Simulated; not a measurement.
NbSiB in space group Cmcm (No. 63; Si on 4c, B on 4c, Nb on 4c), DFT-r²SCAN with PAW potentials, all energies at zero smearing, with the estimated change up to a 700 eV cutoff added, with one set of potentials and settings (totals compare only within such a set). Cell of 6 atoms (2 Si, 2 B, 2 Nb): -10722.179 eV.

```json
[
 {"element": "Si", "reference phase": "Fd-3m, 2 atoms in the cell", "E (eV/atom)": "-639.0665"},
 {"element": "B", "reference phase": "R-3m, 12 atoms in the cell", "E (eV/atom)": "-156.5545"},
 {"element": "Nb", "reference phase": "Im-3m, 1 atoms in the cell", "E (eV/atom)": "-4563.6587"}
]
```

Formation energy per atom, worked out: (-10722.179 − 2×(-639.0665) − 2×(-156.5545) − 2×(-4563.6587))/6 = -0.603 eV/atom (-58 kJ per mol of atoms), at 0 K, without zero-point energy or fitted corrections.

The start of the workflow was typed in or built on a structure type; neither database checked (COD, Materials Project) lists it. Whether it is the stable phase at ambient conditions was not checked. The r²SCAN relaxation kept the symmetry of its start; whether a distortion lowers the energy is not shown. No spin polarisation was allowed. The references are the lowest solids computed at this level, not always the standard phases.

Potentials: the earlier of the program's two PAW sets. The files were generated under PBE; for other functionals the program regenerates the frozen cores, and for LDA and PBEsol the local potential too.
